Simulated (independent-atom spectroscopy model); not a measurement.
## Electron backscattering and penetration of SmAl₂Zn₂

Material: SmAl₂Zn₂, density 5.982 g/cm³ (from a DFT-relaxed cell). Monte Carlo simulation with 6000 electron tracks, free-atom Dirac elastic cross sections and the Joy-Luo stopping power; no straggling, secondaries or channelling.

Input settings:

```yaml
task: "sem"
elements: ["Sm", "Al", "Zn"]
counts: [1, 2, 2]
density: 5.982   # g/cm^3
beam_energy: [10, 25, 50]   # keV
tilt: 45   # deg
```

Beam tilt 45° from the normal.

```tsv
beam (keV)	backscatter coefficient	mean exit energy / beam energy	depth holding 99 % of tracks (nm)	median deposition depth (nm)	radius holding 90 % of exits (nm)
10	0.44	0.75	480	130	280
25	0.46	0.76	2100	590	1200
50	0.47	0.77	6800	1900	3900
```

Run: 2.5 s of CPU time on 1 thread of Intel(R) Xeon(R) Processor @ 2.60GHz (shared host), peak memory 0.87 GiB.
